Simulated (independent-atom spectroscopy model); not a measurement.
**Zr₅Pt₃: microprobe k-ratios**

Material: Zr₅Pt₃, density 10.701 g/cm³ (from a DFT-relaxed cell). Simulated microprobe data: single-scattering Monte Carlo (8000 tracks, Dirac elastic cross sections, Joy-Luo stopping), k-ratios against notional pure-element standards, absorption on the way out, no fluorescence or Coster-Kronig feeding. H to Be give no line.

Beam 15 keV at normal incidence, take-off angle 40°.

```
 line  mass share (%)  k-ratio  k / mass fraction  escaping fraction  mean depth (nm)
Zr Lα            43.8    0.451               1.03               0.79              170
Pt Mα            56.2    0.536               0.95               0.79              170
```

Run: 0.69 s of CPU time on 1 thread of Intel(R) Xeon(R) Processor @ 2.60GHz (shared host), peak memory 0.87 GiB. The time includes the standards where they had not yet been cached.
